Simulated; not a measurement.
Data:

As:
```xyz
4
Lattice="-3.4540 3.4540 3.4540 3.4540 -3.4540 3.4540 3.4540 3.4540 -3.4540" Properties=species:S:1:pos:R:3 pbc="T T T"
As     2.5905     0.8635    -0.8635
As     0.8635    -0.8635     2.5905
As    -0.8635     2.5905     0.8635
As     0.8635     0.8635     0.8635
```

This is the PBEsol-relaxed structure.

All from PBEsol (plane waves, PAW), unless another level is named. Estimate the highest zone-centre frequency.

5.78 THz.

What about the bulk modulus (Birch–Murnaghan fit)?

32.3 GPa.

Space group I4_132. The start of the workflow was typed in or built on a structure type; neither database checked (COD, Materials Project) lists it. It is not the phase usual at ambient conditions (space group No. 166). Symmetry was held in the PBEsol relaxation. At this level the phase is dynamically unstable (imaginary phonons). The volume moved by 54 % from the start of the relaxation. As this level gives no gap, phonon frequencies hold no LO–TO term and depend on the k-mesh and smearing (Fermi–Dirac, 0.1 eV here).

Potentials: the earlier of the program's two PAW sets. The files were generated under PBE; for other functionals the program regenerates the frozen cores, and for LDA and PBEsol the local potential too.
